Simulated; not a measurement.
The relaxed structure here is a generated cell of P: the first start was made by placing the elements on the sites of a structure type, and the end was not matched to a known phase here, so it may be hypothetical. Known forms of P include space group No. 64.

One stationary structure of P. Level of theory: r2SCAN (plane waves to 500 eV, PAW, scalar-relativistic).

```xyz
2
Lattice="-2.4634 2.4634 1.2355 2.4634 -2.4634 1.2355 2.4634 2.4634 -1.2355" Properties=species:S:1:pos:R:3 pbc="T T T"
P      0.0000     2.4634     0.6178
P      0.0000     0.0000     0.0000
```

**Question.** Determine the symmetry and give the standard cell with its independent sites.

**Answer.** Space group I4₁/amd, origin choice 1 (No. 141); a = b = 4.9268 Å, c = 2.4711 Å, α = β = γ = 90.00°

```csv
atom,site,symmetry,x,y,z
P,4a,-4m2,0.0000,0.0000,0.0000
```

This is the AFLOW prototype A_tI4_141_a (A5, as in Sn).

**Question.** Give the shortest distances between elements (the closest pairs, up to four, under 3.6 Å).

**Answer.** P–P 2.47 Å.

- Volume per atom = 15.00 Å³
- Density = 3.43 g/cm³
- Band gap = no gap (metallic)
- Density of states at the Fermi level = about 0.39 states/eV/atom (0.05 eV Fermi–Dirac broadening, 21×21×21 k-mesh)

No spin polarisation in the result.

The run could not lower the symmetry of its start; a shaken copy of this end point relaxes with r2SCAN to I2₁3 (No. 199), 0.46 eV/atom lower.
